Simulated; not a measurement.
HfTe (CsCl type, Pm-3m), PBE in a plane-wave PAW code, all energies at zero smearing, with the estimated change up to a 700 eV cutoff added, with one set of potentials and settings (totals compare only within such a set). Cell of 2 atoms (1 Hf, 1 Te): -22703.304 eV.

```json
[
 {"element": "Hf", "reference phase": "P6_3/mmc, 2 atoms in the cell", "E (eV/atom)": "-15722.2087"},
 {"element": "Te", "reference phase": "P3_221, 3 atoms in the cell", "E (eV/atom)": "-6980.0553"}
]
```

Formation energy per atom, worked out: (-22703.304 − 1×(-15722.2087) − 1×(-6980.0553))/2 = -0.520 eV/atom (-50 kJ per mol of atoms), at 0 K, without zero-point energy or fitted corrections.

The cell is a constructed one: a structure type filled with these elements; neither database checked (COD, Materials Project) lists it. Its standing as an ambient phase is unchecked. Symmetry was held in the PBE relaxation; its stability against distortions is not shown here. No spin polarisation was allowed. The references are the lowest solids computed at this level, not always the standard phases. Scalar-relativistic: spin–orbit coupling is off unless named, which matters more the heavier the elements.

Potentials: the earlier of the program's two PAW sets.
